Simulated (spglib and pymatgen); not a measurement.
InF$_{3}$: a form to analyse

```cif
data_F18In6
_chemical_formula_sum 'In6 F18'
_space_group_name_H-M_alt 'R-3c :H'
_space_group_IT_number 167
_space_group_name_Hall '-R 3 2"c'
_cell_length_a 5.20428
_cell_length_b 5.20428
_cell_length_c 14.72252
_cell_angle_alpha 90.000
_cell_angle_beta 90.000
_cell_angle_gamma 120.000
loop_
_atom_site_label
_atom_site_type_symbol
_atom_site_symmetry_multiplicity
_atom_site_Wyckoff_symbol
_atom_site_fract_x
_atom_site_fract_y
_atom_site_fract_z
_atom_site_occupancy
In1 In 6 b 0.00000 0.00000 0.00000 1
F1 F 18 e 0.35429 0.35429 0.75000 1
```

Treat the ions as point charges In +3, F -1: what are the Madelung potentials and the lattice sum per formula unit?

Ewald energy -61.34 eV per InF3 (-5919 kJ/mol). Potentials: In (6b) -28.59 V, F (18e) 12.30 V (zero of potential: the cell average). This is the point-charge term alone, without repulsion, polarisation or covalency.

Structure: Materials Project mp-6949, relaxed with DFT. Analysis: spglib and pymatgen, 0.01 Å.
